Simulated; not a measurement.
Formation energies at 0 K from PBEsol in a plane-wave PAW code, against the elements in the same set-up, with no fitted corrections:

| phase | ΔH_f (eV/atom) |
|---|---|
| Mo2N, anti-anatase | -0.405 |
| MoN, P6_3mc (Mo on 6c, Mo on 2a, N on 6c, N on 2b) | -0.596 |
| MoN2, R3m (Mo on 3a, N on 3a, N on 3a) | 0.353 |

Q: Is MoN2, R3m (Mo on 3a, N on 3a, N on 3a) stable against these phases and the elements?

A: The lowest competing mixture is 0.67 MoN + 0.33 N (fractions of atoms) at -0.397 eV/atom, so it lies 751 meV/atom above it and would decompose. The full set behind this holds at least three quarters of the ordered compounds of these elements in the selection from the Crystallography Open Database that was checked; others could change the result.

Spin orders computed, not proven ground states: MoN2, R3m (Mo on 3a, N on 3a, N on 3a) ferromagnetic. Typed or built starts, not in the databases checked: MoN2, R3m (Mo on 3a, N on 3a, N on 3a). Standing as an ambient phase not checked: Mo2N, anti-anatase; MoN, P6_3mc (Mo on 6c, Mo on 2a, N on 6c, N on 2b). Weakly bound layers, chains or molecules computed without a dispersion correction, so cells and soft constants are ill determined: MoN2, R3m (Mo on 3a, N on 3a, N on 3a). All cells were relaxed under the symmetry of their starts (and spin orders); stability against distortions was not tested throughout. Rows with no word on spin ran without spin polarisation. Spin–orbit coupling is left out wherever it is not named.

Potentials: the earlier of the program's two PAW sets. The files were generated under PBE; for other functionals the program regenerates the frozen cores, and for LDA and PBEsol the local potential too.

Formation energies count from the lowest solids of the elements computed at the same level, not from gases.
